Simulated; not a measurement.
TaS$_{2}$:
Space group R3m, hexagonal axes (No. 160); a = b = 3.3410 Å, c = 20.9555 Å, α = β = 90.00°, γ = 120.00°

```json
[
 {"atom": "Ta", "site": "3a", "symmetry": "3m", "x": "0.0000", "y": "0.0000", "z": "0.8332"},
 {"atom": "S", "site": "3a", "symmetry": "3m", "x": "0.0000", "y": "0.0000", "z": "0.4253"},
 {"atom": "S", "site": "3a", "symmetry": "3m", "x": "0.0000", "y": "0.0000", "z": "0.5745"}
]
```
(The calculation used a cell of 3 atoms; values per cell refer to that cell.)

Relaxed with PBE.

Which orbitals make up the states near the Fermi level in DFT-PBE with PAW potentials?

Within 0.5 eV of the Fermi level: Ta 5d 73 %, S 3p 21 %. Projections are on Löwdin-orthogonalised atomic valence shells; empty p or d shells of many metals are not among them.

Tabulate the density of states.

States/eV per cell of 3 atoms, in 0.25 eV bins, energy from the Fermi level.

| E (eV) | total | S 3p | Ta 5d | S 3s |
|---|---|---|---|---|
| -7.85 | 0.00 | 0.00 | 0.00 | 0.00 |
| -7.60 | 0.00 | 0.00 | 0.00 | 0.00 |
| -7.35 | 0.00 | 0.00 | 0.00 | 0.00 |
| -7.10 | 0.00 | 0.00 | 0.00 | 0.00 |
| -6.85 | 0.00 | 0.00 | 0.00 | 0.00 |
| -6.60 | 0.00 | 0.00 | 0.00 | 0.00 |
| -6.35 | 0.00 | 0.00 | 0.00 | 0.00 |
| -6.10 | 0.00 | 0.00 | 0.00 | 0.00 |
| -5.85 | 0.00 | 0.00 | 0.00 | 0.00 |
| -5.60 | 1.02 | 0.63 | 0.19 | 0.05 |
| -5.35 | 1.63 | 0.98 | 0.35 | 0.09 |
| -5.10 | 2.37 | 1.43 | 0.55 | 0.10 |
| -4.85 | 2.91 | 1.72 | 0.88 | 0.09 |
| -4.60 | 1.67 | 1.01 | 0.57 | 0.04 |
| -4.35 | 1.60 | 1.14 | 0.39 | 0.04 |
| -4.10 | 3.05 | 1.98 | 0.58 | 0.23 |
| -3.85 | 3.91 | 2.54 | 0.89 | 0.27 |
| -3.60 | 2.43 | 1.58 | 0.61 | 0.15 |
| -3.35 | 1.14 | 0.77 | 0.29 | 0.04 |
| -3.10 | 1.20 | 0.86 | 0.28 | 0.02 |
| -2.85 | 5.55 | 3.97 | 1.42 | 0.06 |
| -2.60 | 2.31 | 1.58 | 0.66 | 0.02 |
| -2.35 | 2.06 | 1.33 | 0.67 | 0.01 |
| -2.10 | 2.40 | 1.63 | 0.70 | 0.01 |
| -1.85 | 2.58 | 1.81 | 0.68 | 0.01 |
| -1.60 | 3.80 | 3.07 | 0.56 | 0.11 |
| -1.35 | 3.62 | 3.15 | 0.33 | 0.08 |
| -1.10 | 2.01 | 1.85 | 0.10 | 0.03 |
| -0.85 | 0.74 | 0.70 | 0.02 | 0.01 |
| -0.60 | 0.00 | 0.00 | 0.00 | 0.00 |
| -0.35 | 1.16 | 0.26 | 0.80 | 0.01 |
| -0.10 | 3.07 | 0.65 | 2.24 | 0.03 |
| 0.15 | 1.64 | 0.34 | 1.22 | 0.02 |
| 0.40 | 1.03 | 0.21 | 0.77 | 0.01 |
| 0.65 | 0.64 | 0.15 | 0.46 | 0.01 |
| 0.90 | 0.31 | 0.09 | 0.20 | 0.01 |
| 1.15 | 0.14 | 0.04 | 0.09 | 0.00 |
| 1.40 | 0.01 | 0.00 | 0.01 | 0.00 |
| 1.65 | 0.00 | 0.00 | 0.00 | 0.00 |
| 1.90 | 0.00 | 0.00 | 0.00 | 0.00 |
| 2.15 | 0.00 | 0.00 | 0.00 | 0.00 |
| 2.40 | 0.14 | 0.01 | 0.12 | 0.00 |
| 2.65 | 0.73 | 0.18 | 0.48 | 0.01 |
| 2.90 | 2.50 | 0.77 | 1.51 | 0.03 |
| 3.15 | 4.95 | 1.53 | 3.09 | 0.06 |
| 3.40 | 4.36 | 1.12 | 2.94 | 0.07 |
| 3.65 | 3.28 | 0.65 | 2.32 | 0.08 |
| 3.90 | 3.08 | 0.57 | 2.11 | 0.11 |
| 4.15 | 3.00 | 0.81 | 1.73 | 0.13 |
| 4.40 | 2.79 | 0.84 | 1.46 | 0.14 |
| 4.65 | 1.49 | 0.49 | 0.78 | 0.06 |

The first step of the workflow began from a Materials Project structure, measured or hypothetical; the Crystallography Open Database copy checked does not list it. It is not the phase usual at ambient conditions (space group No. 164). The cell was relaxed with PBE under the symmetry of its start; its stability against distortions is not shown here. No spin polarisation was allowed. A crystal of weakly bound layers computed without a dispersion correction: the cell and the soft elastic constants depend strongly on that. With an odd number of electrons in the cell and no spin polarisation, the count alone makes it a metal. Scalar-relativistic: spin–orbit coupling is off unless named, which matters more the heavier the elements.

Potentials: the earlier of the program's two PAW sets.
